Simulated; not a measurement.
Y is hcp (space group No. 194) at room temperature and bcc only at high temperature. Here a generated bcc cell is the start, and the calculations are static.

Phonons of a relaxed structure of Y by density-functional perturbation theory (low response-accuracy setting, no LO–TO term) at Γ and zone-boundary points with q components 0 or ½ of the primitive reciprocal vectors. Method: r2SCAN (plane waves to 500 eV, PAW, scalar-relativistic). Γ-centred k-mesh 14×14×14, Fermi–Dirac smearing 0.05 eV. The values are rounded to 5 cm⁻¹; in metals and narrow-gap cells they move by 10 % and more with mesh and smearing.

```
Y
1.0
   -2.03336     2.03336     2.03336
    2.03336    -2.03336     2.03336
    2.03336     2.03336    -2.03336
Y
1
Direct
  0.00000   0.00000   0.00000
```

Space group Im-3m (No. 229), bcc (W type).

| q | wavenumbers (cm⁻¹; i marks imaginary) |
|---|---|
| Γ | 0 (×3) |
| N (½, 0, 0) | 50i, 80, 125 |
| H (½, ½, ½) | 140 (×3) |

It is dynamically unstable: imaginary modes at N (½, 0, 0) (50i cm⁻¹).

Following the mode at N (½, 0, 0): The pattern moves Y by 1.00 (largest amplitude of each element, relative to the largest of all) and lowers the symmetry to Cmcm (No. 63) in a cell of 2 atoms. On relaxation it does not go back: it reaches P6₃/mmc (No. 194), hcp (Mg type), 0.10 eV/atom below the parent; volume -0.5 %.

Y is modelled in the hexagonal space group P6₃/mmc (No. 194), the hcp (Mg type) structure, Pearson symbol hP2. Conventional cell: a = 3.6825 Å, b = 3.6825 Å, c = 5.6992 Å, α = 90.00°, β = 90.00°, γ = 120.00°. Y on 2d is coordinated by 12 Y at 3.555–3.682 Å (anticuboctahedral). (Neighbours: up to the widest gap in distance over summed covalent radii, below 1.35, at either atom.)

All runs were done without spin polarisation.
